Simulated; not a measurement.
Na$_{2}$S:
```
CELL_PARAMETERS angstrom
      0.00000     3.28401     3.28401
      3.28401     0.00000     3.28401
      3.28401     3.28401     0.00000
ATOMIC_POSITIONS crystal
  Na 0.25000 0.25000 0.25000
  Na 0.75000 0.75000 0.75000
  S  0.00000 0.00000 0.00000
```

Cartesian axes are those of the cell as given.

**Question.** Give the high-frequency dielectric tensor and the Born effective charge tensors of the independent atoms from DFPT, PBE in a plane-wave PAW code.

**Answer.** 
ε∞:
```
3.49  0.00  0.00
0.00  3.49  0.00
0.00  0.00  3.49
```
Z* of atom 1 (Na), rows: field, columns: displacement, in e:
```
0.97  0.00  0.00
0.00  0.97  0.00
0.00  0.00  0.97
```
Z* of atom 3 (S), rows: field, columns: displacement, in e:
```
-1.94   0.00   0.00
 0.00  -1.94   0.00
 0.00   0.00  -1.94
```

Static charges for comparison (Bader): Na1 +0.81, S3 -1.62 e. Born charges measure polarisation by displacement and can exceed these by far.

Space group Fm-3m (anti-fluorite). The cell was relaxed with PBE under the symmetry of its start.

Potentials: the later of the program's two PAW sets.
